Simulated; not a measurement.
Input and command of a calculation (plane waves; scalar-relativistic PAW potentials unless the input names others):

```yaml
crystal:
  lattice:
    - [2.6205428149, 0.0, 0.0]
    - [-1.3102714075, 2.5247705224, 0.0]
    - [0.0, 0.0, 2.46635439]
  atoms:
    - { symbol: Si, position: [0.0, 0.0, 0.0] }
basis:
  ecutwfc: 420
kpoints:
  mp_grid: { grid: [24, 24, 20] }
hamiltonian:
  xc: pbe
scf:
  occupations: { method: gaussian, width: 0.15 }
  max_iter: 3
output:
  forces: true
  eigenvalues: true
  stress: true
```

```bash
dft run input.yaml --threads 1 --pin off --max-ram 2560MiB --backend cpu --events-out ev --progress --plain --runs-dir out
```

Abridged log:
```
Basis set: ecut = 420 eV, 321 PW (Γ), exchange–correlation on 36×40×36 points (8 copies of the dense FFT grid, shifted against one another)
Bands: 6, of which v1, the nominal top of the filled ones, is band 2 counted from 1 (1 counted from 0)
Symmetry: 8 space group operations
k-points: 1727 of 11520
SCF iter   1: F=—  HF=-635.459221 eV  |F-HF|=—  |Δ(HF+E_count)|=         —  Δρ=1.13e-3  dr2=1.26e-4  ethr=1.77e-3  ⟨swp⟩=3.3  Hψ=158252  notcnv=0
SCF iter   2: F=—  HF=-635.459270 eV  |F-HF|=—  |Δ(HF+E_count)|=   4.91e-5  Δρ=5.30e-4  dr2=2.23e-5  ethr=3.15e-6  ⟨swp⟩=2.0  Hψ=60328  notcnv=0
SCF iter   3: F=—  HF=-635.459277 eV  |F-HF|=—  |Δ(HF+E_count)|=   7.01e-6  Δρ=5.89e-5  dr2=2.07e-7  ethr=5.58e-7  ⟨swp⟩=2.0  Hψ=55308  notcnv=0
```

Task: What is wrong with this input?

Result: The fault is too few SCF iterations (scf.max_iter: not typed → 3, the first being the value of the sound run). Setting it back cures it. The log, from which this was withheld above, says: «Error: did not converge after 3 iterations: dr2 = 2.07e-7 (threshold 1.00e-7), under the density mixer `msr1`, which `scf.mixing.algorithm: auto` chose by the deck's other keys (type `scf.mixing.algorithm: msr1` to keep it); raise `scf.max_iter`, which need not help a stalled SCF, or adjust the mixing (`scf.mixing`) or, under a smearing, its width (`scf.occupations.width` …» The run stopped without converging. A reference run from the same start on usual settings converged with pressure -5.44 GPa, largest force 0.000 eV/Å, no gap on the mesh.

Time: 9.5 s on 1 thread of Intel(R) Xeon(R) Processor @ 2.70GHz (shared host), peak memory 0.47 GiB.